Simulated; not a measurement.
## A decomposition energy, worked out: La2F3

Method: DFT PBE, scalar-relativistic, plane waves, PAW. Settings: cutoff 420 eV, Γ-centred meshes spaced at most about 0.3 Å⁻¹, and about 0.25 Å⁻¹ or finer for metals (2π included), Gaussian smearing. No spin polarisation.

Energies over the elements count from the elements' standard structures at the same level (F₂ as a molecule), with no fitted energy shifts.

Temperature and zero-point effects are left out. In La2F3 P4/mmm an odd number of electrons in the primitive cell allows no gap without spin; a larger cell or a magnetic state could open one. A magnetic state wasn't ruled out in cells without spin, among them La2F3 P4/mmm.

A trial structure of La2F3 (reached from: random cell; relaxed: space group P4/mmm (No. 123), a = 3.736 Å, c = 8.171 Å) has a formation energy of -2.843 eV/atom. At its composition the lowest mixture among the elements and 2 reference phases computed alike (others may be missing) consists of these:

```json
{"phase": "La (solid)", "source": "element", "ΔE_f (eV/atom)": "0.000"}
{"phase": "LaF3 (P-3c1)", "source": "Materials Project", "ΔE_f (eV/atom)": "-4.139"}
```

**Question.** Write the balanced decomposition and find its energy per atom, per formula unit and per mole of formula units.

**Answer.** Balancing La and F gives La2F3 → La + LaF3. The left side holds 5 atoms, and the products take 1/5 (La) and 4/5 (LaF3) of them. The mixture therefore lies at 1/5 × (0.000) + 4/5 × (-4.139) = -3.311 eV/atom. The reaction energy is -3.311 − (-2.843) = -0.468 eV/atom. Times 5 atoms that is -2.340 eV per La2F3, and times 96.485 it is -226 kJ per mole of La2F3. Decomposition is downhill, so the trial structure is unstable against this mixture.
